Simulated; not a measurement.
**Stress against strain in Pd**

```yaml
crystal:
  lattice:
    - [0.00000, 1.94490, 1.94490]
    - [1.94490, 0.00000, 1.94490]
    - [1.94490, 1.94490, 0.00000]
  atoms:
    - { symbol: Pd, position: [0.00000, 0.00000, 0.00000] }
```

The conventional cell has a = 3.890 Å, b = 3.890 Å, c = 3.890 Å, α = 90.00°, β = 90.00°, γ = 90.00°. Pd (atom 1) has 12 Pd at 2.75 Å as nearest neighbours.

The cell is COD entry 9008478, as deposited and not checked against the literature; nothing was relaxed.

Spin polarisation is left out, and whether a magnetic state lies lower isn't shown here.

Level of theory: DFT, PBEsol, all-electron LAPW, scalar-relativistic.

Numerical set-up: a Γ-centred 18×18×18 k mesh, Fermi–Dirac smearing of 0.05 eV, basis error target 0.25 meV/atom, no spin polarisation.

The strain is applied along the Cartesian axes of the cell as listed (γ is the engineering shear, twice εxy = εyz = εzx). Fractional coordinates are held (clamped ions).

σ is the change of stress from the unstrained cell, whose pressure is -2.26 GPa (positive in compression); in σ tension is positive, so slopes are stress–strain coefficients at that pressure. In a metal the k mesh adds noise.

Only quantities that a quadratic follows smoothly over the whole series are listed; rougher ones are left out.

```csv
γ,σxy (GPa)
-0.0200,-1.48
-0.0100,-0.73
0.0000,0.00
0.0200,1.50
```

Problem. Fit the series and read off the stiffness at zero strain.

Solution. Least-squares fits y = p0 + p1 x + p2 x² to the rows give σxy (GPa): p1 = 74.4, p2 = 14. So C44 (clamped ions) = 74 GPa.

Problem. One run, at γ = 0.0100, is withheld. Predict its row.

Solution. The fits give 0.75; the run gave 0.74.

Run times: 5 timed runs behind this took 17 to 96 s of wall time each (median 95 s), on one thread of Arm Neoverse N1 or Intel Xeon Platinum 8488C (Sapphire Rapids). Launch command: `dft run input.yaml --threads 1 --pin off --max-ram 3072MiB --backend cpu --events-out ev --progress --plain --runs-dir out`. The hosts were shared, and the program was a development build.
